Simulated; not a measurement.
K2S (anti-fluorite): values from a third-order Birch-Murnaghan fit to a volume scan beside measured ones. Computed values: r2SCAN (plane waves to 500 eV, PAW, scalar-relativistic). K2S was relaxed with its symmetry unable to fall.

| quantity | reference | kind | r2SCAN | difference |
|---|---|---|---|---|
| Lattice constant a (Å) | 7.391 | measured, room temperature or unstated | 7.406 | +0.2 % |

References as given in: Syrotyuk, Shved, Condensed Matter Physics (2015), arXiv:1510.06546. Values not taken to low temperature hold thermal and zero-point shifts that a static calculation lacks, so small differences there are no errors of the method.

(Under strain, the slope of the energy per volume gives the stress and its curvature an elastic modulus.)
